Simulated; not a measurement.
**Relaxing RaGe in the CrB-type structure**

Computed with an electronic-structure code (plane waves, PAW, 600 eV cutoff): PBE, scalar-relativistic, no spin polarisation, 8×8×8 k-mesh, Gaussian smearing of 0.05 eV; PAW files: the program's generated set soft_2.

The structure was built from a prototype; whether the compound forms in it isn't claimed.

The first cell:

```xyz
4
Lattice="2.4977 -6.6002 0.0000 2.4977 6.6002 0.0000 0.0000 0.0000 4.9222" Properties=species:S:1:pos:R:3 pbc="T T T"
Ra    2.4977   -4.6828    1.2306
Ra    2.4977    4.6828    3.6917
Ge    2.4977   -0.8448    1.2306
Ge    2.4977    0.8448    3.6917
```

The runs in order:

```csv
run,level,k-mesh,kind,V (Å³/atom),P (GPa),E − E(final) (meV/atom),gap on the mesh (eV)
1,PBE,4×4×4,fixed cell,40.57,-2.7,–,metal
2,PBE,4×4×4,"shape and atoms relaxed, volume fixed",40.57,-1.7,–,metal
3,PBE,4×4×4,"shape and atoms relaxed, volume fixed",40.12,-1.4,–,metal
4,PBE,4×4×4,"shape and atoms relaxed, volume fixed",38.12,-0.5,–,metal
5,PBE,8×8×8,"shape and atoms relaxed, volume fixed",38.12,-1.1,6.2,metal
6,PBE,8×8×8,"shape and atoms relaxed, volume fixed",37.85,-0.9,4.5,metal
7,PBE,8×8×8,"shape and atoms relaxed, volume fixed",36.45,0.0,0.0,metal
```

At this volume the pressure is -0.03 GPa.

The final structure (symmetry read at 0.01 Å). It takes space group Cmcm (No. 63, orthorhombic). The conventional cell has a = 5.171 Å, b = 12.771 Å, c = 4.415 Å, α = 90.00°, β = 90.00°, γ = 90.00°. Ra (site symmetry m2m) is surrounded by 7 Ge at 3.54 to 3.85 Å. Around Ge (site symmetry m2m) lie 2 Ge at 2.71 Å. (Shells end 15 % past the nearest neighbour.)

| atom | site | symmetry | x | y | z |
| --- | --- | --- | --- | --- | --- |
| Ra | 4c | m2m | 0.0000 | 0.1375 | 0.7500 |
| Ge | 4c | m2m | 0.0000 | 0.4386 | 0.7500 |

At the final geometry the gap, band path included, is zero (metallic). The equation of state gives B0 = 24 GPa. The runs in the table took roughly 16 core-minutes.

The equation of state has an unusual shape (B0′ outside 2.8 to 7.5), so B0 is less sure. Scalar-relativistic only: spin–orbit splittings of the heavy atoms' levels are missing.
